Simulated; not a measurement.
Method: PBE, scalar-relativistic; no spin polarisation; PAW, 600 eV, Γ-centred 10×10×6 mesh, 0.05 eV Gaussian smearing; PAW files: the program's generated set soft_2.

A compound XS has these computed properties.

* Space group: P6_3/mmc (No. 194)
* Conventional cell: a = 4.268 Å, b = 4.268 Å, c = 7.283 Å, α = 90.00°, β = 90.00°, γ = 120.00°
* Volume: 28.73 Å³/atom
* Band gap: zero (metallic)
* Density of states at the Fermi level: about 0.6 states/(eV·atom)
* Bader charges: X 1.54; S -1.54 e
* f electrons (orthogonalised atomic orbitals): X 0.47
* Formation energy from the elements (0 K, uncorrected): -1.97 eV/atom
* Bulk modulus (Birch–Murnaghan): 67 GPa
* Pressure derivative B0′: 4.0

Sites: X on 2c, S on 2a.

Task: Which element is X?
A. Ac
B. Th
C. Ra
D. Pa

Result: A. X is Ac, so the compound is AcS.

The start was a prototype's sites filled with these elements, not a measured cell.

Spin–orbit coupling, which matters for such heavy elements, is left out.

Wall times with 4 atoms in the input, where recorded: PBE fixed-volume relaxation (7 runs), 40 to 58 s each; PBE single point, 1.9 min. They ran on 2 threads (processor not recorded). The times give a sense of scale, and aren't a controlled comparison. The program was a development build.
